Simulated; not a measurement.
An input:

Input:
```yaml
crystal:
  lattice:
    - [1.3881760637, 0.8014638241, 4.6746751803]
    - [-1.3881760637, 0.8014638241, 4.6746751803]
    - [0.0, -1.6029276482, 4.6746751803]
  atoms:
    - { symbol: Ag, position: [0.0, 0.0, 0.0] }
    - { symbol: Pt, position: [0.5, 0.5, 0.5] }
kpoints:
  mp_grid: { grid: [17, 17, 17] }
basis: { xc_grid: 2 }
hamiltonian:
  xc: pbesol
  pseudopotentials: { kind: paw }
scf:
  occupations: { method: gaussian, width: 0.1 }
relax:
  f_tol: 0.002
  max_steps: 60
  cell: { stress_tol: 0.015 }
output: { eigenvalues: true }
```

### Question
How many symmetry operations and irreducible k-points will the run report?

### Answer
12 operations, 489 of 4913 k-points.

### Question
With a cutoff of 420 eV, how many plane waves at Γ?

### Answer
627.

It took about 70 core-seconds (a rough figure) on shared server cores.

Space group R-3m. The workflow started from a Materials Project entry (that database holds measured and hypothetical structures alike); the Crystallography Open Database copy checked does not list it. With Ag and Pt taken as one species the cell has the higher symmetry Fm-3m, so it may be an ordered model of a mixed-site phase. Whether it is the stable phase at ambient conditions was not checked. Symmetry was held in the PBEsol relaxation; whether a distortion lowers the energy is not shown. The run is not spin-polarised. Spin–orbit coupling is left out wherever it is not named.

Potentials: the later of the program's two PAW sets.

The program is a plane-wave DFT code.
